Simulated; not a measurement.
MgO:
```cif
data_Mg2O2
_chemical_formula_sum 'Mg2 O2'
_space_group_name_H-M_alt 'P63/mmc'
_space_group_IT_number 194
_space_group_name_Hall '-P 6c 2c'
_cell_length_a 3.48422
_cell_length_b 3.48422
_cell_length_c 4.18571
_cell_angle_alpha 90.000
_cell_angle_beta 90.000
_cell_angle_gamma 120.000
loop_
_atom_site_label
_atom_site_type_symbol
_atom_site_symmetry_multiplicity
_atom_site_Wyckoff_symbol
_atom_site_fract_x
_atom_site_fract_y
_atom_site_fract_z
_atom_site_occupancy
Mg1 Mg 2 c 0.33333 0.66667 0.25000 1
O1 O 2 d 0.66667 0.33333 0.25000 1
```

Relaxed at zero pressure with r²SCAN in a plane-wave PAW code.

**Question.** The volume is raised by 6 % and shape and atoms relax at that volume. What pressure results, and how do the axes share the change?

**Answer.** -7.1 GPa; a 2.1 %, b 2.1 %, c 1.7 %; the energy rises by 15 meV/atom.

**Question.** The gap sampled on the k-mesh is 4.09 eV before. And after?

**Answer.** 3.79 eV.

**Question.** Give the new structure.

**Answer.** 
Space group P6₃/mmc (No. 194); a = b = 3.5570 Å, c = 4.2572 Å, α = β = 90.00°, γ = 120.00°

| atom | site | symmetry | x | y | z |
|---|---|---|---|---|---|
| Mg | 2c | -6m2 | 0.3333 | 0.6667 | 0.2500 |
| O | 2d | -6m2 | 0.6667 | 0.3333 | 0.2500 |

The phase is kept; no other phase was compared at this pressure.

Space group P6_3/mmc. The workflow started from a Materials Project entry (that database holds measured and hypothetical structures alike); the Crystallography Open Database copy checked does not list it. It is not the phase usual at ambient conditions (space group No. 225). Symmetry was held in the r²SCAN relaxation; whether a distortion lowers the energy is not shown.

Potentials: the later of the program's two PAW sets.
